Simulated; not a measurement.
Crystals of one structure type (zinc blende), relaxed and computed with DFT-PBEsol with PAW potentials.

```json
[
 {"crystal": "AlN", "a (Å)": "4.378", "gap (eV)": "3.19", "ΔH_f (eV/atom)": "-1.44", "ε∞": "4.65", "Θ_D (K)": "914", "G_Hill (GPa)": "119"},
 {"crystal": "AlP", "a (Å)": "5.470", "gap (eV)": "1.45", "ΔH_f (eV/atom)": "-0.57", "ε∞": "8.30", "Θ_D (K)": "534", "G_Hill (GPa)": "45.7"},
 {"crystal": "AlAs", "a (Å)": "[?]", "gap (eV)": "[?]", "ΔH_f (eV/atom)": "[?]", "ε∞": "[?]", "Θ_D (K)": "[?]", "G_Hill (GPa)": "[?]"},
 {"crystal": "AlSb", "a (Å)": "6.157", "gap (eV)": "1.14", "ΔH_f (eV/atom)": "-0.12", "ε∞": "11.8", "Θ_D (K)": "282", "G_Hill (GPa)": "29.0"}
]
```

**Question.** What belongs in the gaps?

**Answer.** 
- AlAs, a (Å): 5.675
- AlAs, gap (eV): 1.34
- AlAs, ΔH_f (eV/atom): -0.43
- AlAs, ε∞: 9.52
- AlAs, Θ_D (K): 382
- AlAs, G_Hill (GPa): 39.6

All cells were relaxed under the symmetry of their starts (and spin orders); stability against distortions was not tested throughout. Spin–orbit coupling is left out wherever it is not named.

Potentials: the later of the program's two PAW sets.

Formation energies count from the lowest solids of the elements computed at the same level, not from gases.
